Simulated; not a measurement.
LuC in the WC-type structure

Method: PBE, scalar-relativistic; no spin polarisation; PAW, 420 eV, Γ-centred 12×12×10 mesh, 0.05 eV Gaussian smearing. The datasets are the program's generated set soft_2.

```
Lu C
1.0
     3.47266    0.00000    0.00000
    -1.73633    3.00741    0.00000
     0.00000    0.00000    2.95000
Lu C
1 1
Direct
  0.00000 0.00000 0.00000
  0.66667 0.33333 0.50000
```

The structure was built from a prototype; whether the compound forms in it isn't claimed.

The cell above was scaled in volume, and shape and atoms were relaxed at each volume within its symmetry. Energies are counted from the cell above.

| V (Å³/atom) | ΔE (meV/atom) | P (GPa) |
| --- | --- | --- |
| 14.56 | 18.5 | 7.4 |
| 14.79 | 9.4 | 5.2 |
| 15.10 | 2.2 | 2.5 |
| 15.40 | 0.0 | 0.0 |
| 15.71 | 2.3 | -2.2 |
| 16.02 | 8.7 | -4.2 |
| 16.48 | 24.8 | -6.8 |
| 16.94 | 47.9 | -9.1 |

**Question.** What do the points give for the equilibrium volume, the bulk modulus and its pressure derivative (third-order Birch–Murnaghan)?

**Answer.** V0 = 15.40 Å³/atom, B0 = 117 GPa, B0′ = 4.5.

B0·V0 = 117.2 GPa × 15.40 Å³ = 11.26 eV/atom sets the scale: near the minimum ΔE ≈ ½ B0 V0 x², with x = V/V0 − 1, and a pressure of 1.2 GPa squeezes the volume by about 1 %. At the ends of the curve: x = −5.4 % predicts 16.7 meV/atom and the run gives 18.5; x = +10.1 % predicts 57.1 meV/atom and the run gives 47.9. Compression costs more and expansion less than the parabola says, since the crystal stiffens as it shrinks; B0′ measures that.

These numbers lack spin–orbit coupling. The cell is a metal with an odd number of electrons, and spin polarisation wasn't tried.

Wall times with 2 atoms in the input, where recorded: PBE fixed-volume relaxation (7 runs), 6.8 to 15 s each; PBE single point, 20 s. They ran on 2 threads of Arm Neoverse V2. Launch command: `dft run input.yaml --threads 2 --pin off --max-ram 2662MiB --backend cpu --events-out ev --progress --plain --runs-dir out`. The times give a sense of scale, and aren't a controlled comparison. The hosts were shared, so the times are rough. The program was a development build.
